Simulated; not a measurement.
The relaxed structure here is a generated cell of Au: the first start was made by placing the elements on the sites of a structure type, and the end was not matched to a known phase here, so it may be hypothetical. Known forms of Au include space group No. 225.

A relaxed structure of Au. All values below come from PBEsol (plane waves to 420 eV, PAW, scalar-relativistic).

```xyz
12
Lattice="3.5668 2.0593 6.5701 -3.5668 2.0593 6.5701 0.0000 -4.1186 6.5701" Properties=species:S:1:pos:R:3 pbc="T T T"
Au    -2.1758     1.2562     4.4982
Au     0.0000    -2.5124     4.4982
Au     2.1758     1.2562     4.4982
Au     2.1758    -1.2562    15.2121
Au     0.0000     2.5124    15.2121
Au    -2.1758    -1.2562    15.2121
Au    -1.3352     0.7709     7.0955
Au     0.0000    -1.5418     7.0955
Au     1.3352     0.7709     7.0955
Au     1.3352    -0.7709    12.6148
Au     0.0000     1.5418    12.6148
Au    -1.3352    -0.7709    12.6148
```

### Question
Determine the symmetry and give the standard cell with its independent sites.

### Answer
Space group R-3m, hexagonal axes (No. 166); a = b = 7.134 Å, c = 19.710 Å, α = β = 90.00°, γ = 120.00°

```json
[
 {"atom": "Au", "site": "18h", "symmetry": ".m", "x": "0.2600", "y": "0.1300", "z": "0.1051"},
 {"atom": "Au", "site": "18h", "symmetry": ".m", "x": "0.2086", "y": "0.4171", "z": "0.0267"}
]
```

This is the AFLOW prototype A_hR12_166_2h (as in B).

### Question
Give the shortest distances between elements (the closest pairs, up to four, under 3.6 Å).

### Answer
Au–Au 2.59 Å.

* **Volume per atom**: 24.13 Å³
* **Band gap**: zero (metallic)
* **Density of states at the Fermi level**: about 0.44 states/eV/atom (0.05 eV Fermi–Dirac broadening, 7×7×7 k-mesh)

No spin polarisation in the result.

The run could not lose the symmetry of its start: the end is stationary, and may be a saddle point rather than a minimum.
